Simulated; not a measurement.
Nb on a Sc site in LaScSb

All numbers are calculated (PBEsol, no spin polarisation, no spin-orbit coupling; PAW set soft_2, 420 eV, k-mesh 3×3×3), not measured.

The relaxed host crystal (no gap at this level of theory):

```cif
data_structure
_symmetry_space_group_name_H-M 'P 1'
_symmetry_Int_Tables_number 1
_cell_length_a 8.8402
_cell_length_b 8.8402
_cell_length_c 8.8402
_cell_angle_alpha 150.623
_cell_angle_beta 150.623
_cell_angle_gamma 42.028
_cell_volume 165.85
loop_
_atom_site_label
_atom_site_type_symbol
_atom_site_fract_x
_atom_site_fract_y
_atom_site_fract_z
_atom_site_occupancy
La1 La 0.82607 0.82607 0.00000 1
La2 La 0.17393 0.17393 0.00000 1
Sb1 Sb 0.62331 0.62331 0.00000 1
Sb2 Sb 0.37669 0.37669 0.00000 1
Sc1 Sc 0.00000 0.50000 0.50000 1
Sc2 Sc 0.50000 0.00000 0.50000 1
```

Supercell of 30 atoms, rows of the matrix [[-1,2,1],[2,1,3],[0,-1,-2]] times the cell vectors; Nb on a Sc site at (0.000, 0.500, 0.500) in fractions of the cell above. Atoms are relaxed at the host's cell.

Distances from the Nb atom (Å), by shell of the perfect crystal:

| shell | perfect crystal | relaxed, charge 0 |
| --- | --- | --- |
| 4 Sb | 3.03 | 3.01 |
| 4 Sc | 3.17 | 2.87 |
| 4 La | 3.64 | 3.68 |

| charge | gap of the cell on the mesh (eV) |
| --- | --- |
| 0 | 0.00 |

Formation energy of the neutral defect: 0.65 eV, taking atoms from and to the elements' standard states (no corrections for gases), so it belongs to those chemical potentials alone.

Caveats: small supercell, so energies and levels can be off by tenths of an eV; the atoms kept the symmetry of the start, so a distorted state could lie lower.

Wall times, where recorded: PBEsol single point (30 atoms), 9 s; PBEsol cell relaxation (6 atoms), 23 s; PBEsol relaxation (30 atoms), 82 s. They ran on 8 threads of Intel Xeon 6975P-C (Granite Rapids). Launch command: `dft run input.yaml --threads 8 --pin off --max-ram 14336MiB --backend cpu --events-out ev --progress --plain --runs-dir out`. This isn't a like-for-like benchmark. The machines were shared with other jobs. The program was a development build.
